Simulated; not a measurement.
# CsScCl3, vacancy hop by nudged elastic band

The command:

```bash
dft run input.yaml --threads 4 --pin off --max-ram 8192MiB --backend cpu --events-out ev --progress --plain --runs-dir out
```

input.yaml:

```yaml
crystal:
  lattice:
    - [7.365182, 0.0, 0.0]
    - [-3.682591, 6.378438, 0.0]
    - [0.0, 0.0, 12.114972]
  atoms:
    - { symbol: Cl, position: [0.32402089, 0.16013199, 0.3760136] }
    - { symbol: Cl, position: [0.15957018, 0.31794782, 0.12554106] }
    - { symbol: Cl, position: [0.8363187, 0.15801306, 0.37371411] }
    - { symbol: Cl, position: [0.67611716, 0.83998873, 0.12391975] }
    - { symbol: Cl, position: [0.84051897, 0.6777641, 0.37534648] }
    - { symbol: Sc, position: [0.00053425, -0.00076918, 0.00240784] }
    - { symbol: Sc, position: [-0.0058583, 0.00143333, 0.24989144] }
    - { symbol: Cs, position: [0.32998608, 0.66456585, 0.3747273] }
    - { symbol: Cs, position: [0.66506675, 0.33836542, 0.12829583] }
    - { symbol: Cl, position: [0.16780991, 0.83976878, 0.62333989] }
    - { symbol: Cl, position: [0.32087286, 0.1603668, 0.87478854] }
    - { symbol: Cl, position: [0.1541459, 0.31858662, 0.62483793] }
    - { symbol: Cl, position: [0.84241297, 0.16528297, 0.87293085] }
    - { symbol: Cl, position: [0.67791248, 0.84059634, 0.62499286] }
    - { symbol: Cl, position: [0.83578215, 0.67874913, 0.87408084] }
    - { symbol: Sc, position: [0.00195011, 0.00357121, 0.50144038] }
    - { symbol: Sc, position: [-0.00381806, -0.00211135, 0.7508227] }
    - { symbol: Cs, position: [0.33394738, 0.6682391, 0.87242755] }
    - { symbol: Cs, position: [0.66628487, 0.32992332, 0.6285165] }
kpoints:
  mp_grid: { grid: [2, 2, 1] }
magnetization:
  spin_polarized: false
scf:
  occupations: { method: cold, width: 0.15 }
hamiltonian:
  pseudopotentials: { kind: paw }
  xc: pbe
basis:
  ecutwfc: 420
neb:
  images: 5
  relax_end_points: true
  climbing: true
  f_tol: 0.05
  max_iterations: 40
  order_check: false
  final_atoms:
    - { symbol: Cl, position: [0.32402089, 0.16013199, 0.3760136] }
    - { symbol: Cl, position: [0.15957018, 0.31794782, 0.12554106] }
    - { symbol: Cl, position: [0.8363187, 0.15801306, 0.37371411] }
    - { symbol: Cl, position: [0.67611716, 0.83998873, 0.12391975] }
    - { symbol: Cl, position: [1.16030685, 0.83902859, 0.1248926] }
    - { symbol: Sc, position: [0.00053425, -0.00076918, 0.00240784] }
    - { symbol: Sc, position: [-0.0058583, 0.00143333, 0.24989144] }
    - { symbol: Cs, position: [0.32998608, 0.66456585, 0.3747273] }
    - { symbol: Cs, position: [0.66506675, 0.33836542, 0.12829583] }
    - { symbol: Cl, position: [0.16780991, 0.83976878, 0.62333989] }
    - { symbol: Cl, position: [0.32087286, 0.1603668, 0.87478854] }
    - { symbol: Cl, position: [0.1541459, 0.31858662, 0.62483793] }
    - { symbol: Cl, position: [0.84241297, 0.16528297, 0.87293085] }
    - { symbol: Cl, position: [0.67791248, 0.84059634, 0.62499286] }
    - { symbol: Cl, position: [0.83578215, 0.67874913, 0.87408084] }
    - { symbol: Sc, position: [0.00195011, 0.00357121, 0.50144038] }
    - { symbol: Sc, position: [-0.00381806, -0.00211135, 0.7508227] }
    - { symbol: Cs, position: [0.33394738, 0.6682391, 0.87242755] }
    - { symbol: Cs, position: [0.66628487, 0.32992332, 0.6285165] }
```

Origin of the cell: a database entry, scaled a little.

The cell is 1×1×2 cells of CsScCl3 with one Cl taken out; atom 5 (Cl) hops into the empty site, 3.66 Å away before the end points are relaxed. All atoms were shaken by about 0.02 Å first.

Output (shortened):

```
Warning: neb: disabling space-group detection — the band's intermediate images generally break the endpoint symmetry, so no spatial operation reduces the k-mesh or symmetrises the density, ex […]
Pseudopotentials: kind: paw
Pseudopotential: Cl, paw, valence charge 7, recommended cutoff 420 eV (normal), Cl.paw
Pseudopotential: Sc, paw, valence charge 11, recommended cutoff 420 eV (normal), Sc.paw
Pseudopotential: Cs, paw, valence charge 9, recommended cutoff 420 eV (normal), Cs.paw
Functional definition: PBE
  exchange = pbe_x(kappa = kappa, mu = beta*pi^2/3)
  correlation = pbe_c(beta = beta)
parallel-image band execution: 4 concurrent image workers
NEB image 0
Crystal: 19 atoms, lattice volume = 569.141 Å³
Basis set: ecut = 420 eV, 11201 PW (Γ), exchange–correlation on 100×100×162 points (8 copies of the dense FFT grid, shifted against one another)
[… 9 lines left out …]
Initial density: superposition of atomic densities (neutral atoms: chi_scale 0, normalization atom), corrected by the library's trained network
Functional: x = pbe(κ = 0.804, μ = 0.219515), c = pbe(β = 0.066725)
SCF iter   1: F=—  HF=-43136.244117 eV  Δρ=3.92e-3  dr2=1.55e-1
SCF iter   2: F=—  HF=-43136.212375 eV  S|Δr|=    0.00e0  Δρ=2.88e-3  dr2=1.85e-1  defer=9
SCF iter   3: F=—  HF=-43136.201767 eV  S|Δr|=    0.00e0  Δρ=1.07e-3  dr2=3.00e-2  defer=9
[… 4 lines left out …]
SCF iter   8: F=—  HF=-43136.199756 eV  S|Δr|=    0.00e0  Δρ=1.37e-5  dr2=1.96e-6
SCF iter   9: F=—  HF=-43136.199756 eV  S|Δr|=    0.00e0  Δρ=5.06e-6  dr2=2.18e-7
SCF iter  10: F=-43136.199756 eV  HF=-43136.199756 eV  S|Δr|=    0.00e0  Δρ=1.45e-6  dr2=1.76e-8
NEB iter   1: max|band force component| = 1.488e1 eV/Å  barrier→ = 4.3918 eV  barrier← = 4.3918 eV  Δτ_max = 0.1984 Å  (79 SCF iters)
NEB iter   2: max|band force component| = 2.167e0 eV/Å  barrier→ = 1.1731 eV  barrier← = 1.1732 eV  Δτ_max = 0.1951 Å  (52 SCF iters)
NEB iter   3: max|band force component| = 1.243e0 eV/Å  barrier→ = 0.9475 eV  barrier← = 0.9475 eV  Δτ_max = 0.1030 Å  (54 SCF iters)
NEB iter   4: max|band force component| = 5.499e-1 eV/Å  barrier→ = 0.8540 eV  barrier← = 0.8541 eV  Δτ_max = 0.0923 Å  (48 SCF iters)
NEB iter   5: max|band force component| = 1.730e-1 eV/Å  barrier→ = 0.8221 eV  barrier← = 0.8221 eV  CI = image 3  Δτ_max = 0.0554 Å  (44 SCF iters)
NEB iter   6: max|band force component| = 7.374e-2 eV/Å  barrier→ = 0.8182 eV  barrier← = 0.8182 eV  CI = image 3  Δτ_max = 0.0301 Å  (46 SCF iters)
NEB iter   7: max|band force component| = 3.672e-2 eV/Å  barrier→ = 0.8139 eV  barrier← = 0.8139 eV  CI = image 3  Δτ_max = 0.0000 Å  (39 SCF iters)
--- NEB band (7 images, 7 band iterations, 362 SCF iterations, 93 more in tests of the images' electronic states and relaxations of end points) ---
  forward barrier  = 0.813855 eV
  backward barrier = 0.813862 eV
  lagrangian_above_aufbau_ev (what the smearing adds, to first order; not taken off the barriers): saddle image -0.038031 eV, end points -0.016192 and -0.016225 eV
  climbing image's point = of an order that was not read
  energies are F+E_penalty+E_count in eV, relative to image 0
  image     s (Å)  Δ vs image 0  max|band force component| (eV/Å)
      0    0.0000      0.000000                                 —
      1    0.7309      0.145878                          1.912e-2
      2    1.4620      0.632129                          2.525e-2
  *   3    2.1931      0.813855                          3.672e-2
      4    2.9236      0.633273                          2.461e-2
      5    3.6541      0.147341                          2.397e-2
      6    4.3845     -0.000007                                 —
```

The converged band:

| image | path over all atoms (Å) | ΔF (eV) | Cl x | y | z (Å) |
| --- | --- | --- | --- | --- | --- |
| 0 | 0.00 | 0.000 | 3.73 | 4.31 | 4.50 |
| 1 | 0.73 | 0.146 | 4.19 | 4.34 | 4.23 |
| 2 | 1.46 | 0.632 | 4.56 | 4.25 | 3.65 |
| 3 | 2.19 | 0.814 | 4.89 | 4.27 | 3.03 |
| 4 | 2.92 | 0.633 | 5.08 | 4.55 | 2.42 |
| 5 | 3.65 | 0.147 | 5.19 | 4.91 | 1.84 |
| 6 | 4.38 | 0.000 | 5.45 | 5.30 | 1.56 |

Highest image (3), forces in eV/Å:

```xyz
19
Lattice="7.365 0.000 0.000 -3.683 6.378 0.000 0.000 0.000 12.115" Properties=species:S:1:pos:R:3:forces:R:3 pbc="T T T" image=3
Cl    1.827    1.173    4.483    0.003   -0.002   -0.002
Cl   -0.232    2.108    1.453    0.001    0.029    0.036
Cl    5.646    1.249    4.609   -0.025    0.013   -0.036
Cl    1.744    5.378    1.578    0.000   -0.004    0.002
Cl    4.893    4.271    3.031    0.003   -0.006    0.000
Sc   -0.198    0.066   -0.006    0.031   -0.021   -0.027
Sc    0.041   -0.082    3.031   -0.013    0.024    0.000
Cs    0.294    4.348    4.698    0.005   -0.003   -0.001
Cs    3.443    1.915    1.363    0.000   -0.006    0.001
Cl   -1.891    5.366    7.501   -0.006    0.006    0.012
Cl    1.751    0.943   10.685   -0.013   -0.001    0.002
Cl    0.085    2.187    7.696   -0.005    0.009   -0.003
Cl    5.419    1.014   10.480   -0.005    0.009    0.003
Cl    1.981    5.328    7.491    0.008    0.011   -0.002
Cl    3.654    4.316   10.675   -0.002    0.008   -0.012
Sc    0.032    0.199    6.067    0.003   -0.037    0.027
Sc   -0.017    0.018    9.088    0.014   -0.025    0.000
Cs   -0.078    4.219   10.656    0.004   -0.001    0.001
Cs    3.741    2.171    7.520   -0.001   -0.003    0.000
```

Barrier of this path: 0.81 eV forwards, 0.81 eV backwards, after 7 band iterations.

Caveats: no moments, though an odd count or open d shells may carry them; the k mesh is coarse if the cell is a metal; a small cell with a neutral vacancy and no spin, whose shape can make like sites unlike; the cell is held at a rescaled volume, and strain moves barriers; the hop was drawn among near neighbours and need not be the easiest path; few images and a loose tolerance, and neither the top nor the ends were tested for their order.

Time: 4.7 min on 4 threads of Arm Neoverse V1, on a shared host, peak memory 2.6 GiB, from the program's own first density.
